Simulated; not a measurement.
A bilayer cut from bulk GaS (beta-GaS type, space group P6_3/mmc), in the bulk's stacking and in-plane cell, with 15 Å of vacuum. The upper layer (atoms 5 to 8) slides over the lower.

```xyz
8
Lattice="3.5906 0.0000 0.0000 1.7953 3.1096 0.0000 0.0000 0.0000 27.3481" Properties=species:S:1:pos:R:3 pbc="T T T"
S      1.7953     1.0365     7.4879
Ga     3.5906     2.0731     8.5799
Ga     3.5906     2.0731    11.0290
S      1.7953     1.0365    12.1174
S      3.5906     2.0731    15.2307
Ga     1.7953     1.0365    16.3191
Ga     1.7953     1.0365    18.7682
S      3.5906     2.0731    19.8602
```

In-plane vectors a = (3.591, 0.000) Å, b = (1.795, 3.110) Å, area 11.17 Å². The shift is s times the vector a (length 3.591 Å), so s = 1 restores the start. Atoms relax along the normal only. γ = [E(shift) − E(0)] / area.

Computed with PBE-D3(BJ) (plane waves to 420 eV, PAW, scalar-relativistic). k mesh 11×11×1 (Γ-centred), Fermi-Dirac smearing 0.05 eV. Energies are extrapolated to zero smearing. GaS was relaxed with its symmetry unable to fall. γ is measured from zero shift.

**Question.** Give the computed γ·area (meV/cell) at s = 0.083, 0.167, 0.250, 0.417, 0.583, 0.667, 0.833, 0.917.

**Answer.** 
```csv
s,γ·area (meV/cell)
0.083,4.1
0.167,13.6
0.250,24.4
0.417,39.0
0.583,39.0
0.667,33.5
0.833,13.6
0.917,4.1
```

(The slope of γ gives the shear force per area between the displaced halves; near zero shift its curvature is an elastic stiffness.)
